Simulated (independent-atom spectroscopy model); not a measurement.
# RbAu: electron backscattering and penetration

Material: RbAu, density 6.821 g/cm³ (from a cell in the Crystallography Open Database). Monte Carlo simulation with 6000 electron tracks, free-atom Dirac elastic cross sections and the Joy-Luo stopping power; no straggling, secondaries or channelling.

Input settings:

```yaml
task: "sem"
elements: ["Rb", "Au"]
counts: [1, 1]
density: 6.821   # g/cm^3
beam_energy: [2, 3, 25]   # keV
tilt: 70   # deg
```

Beam tilt 70° from the normal.

```
beam (keV)  backscatter coefficient  mean exit energy / beam energy  depth holding 99 % of tracks (nm)  median deposition depth (nm)  radius holding 90 % of exits (nm)
         2                     0.64                            0.77                                 45                           8.3                                 27
         3                     0.63                            0.79                                 76                            16                                 44
        25                     0.67                            0.85                               1800                           470                                970
```

Run: 0.65 s of CPU time on 1 thread of Intel(R) Xeon(R) Processor @ 2.60GHz (shared host), peak memory 0.87 GiB.
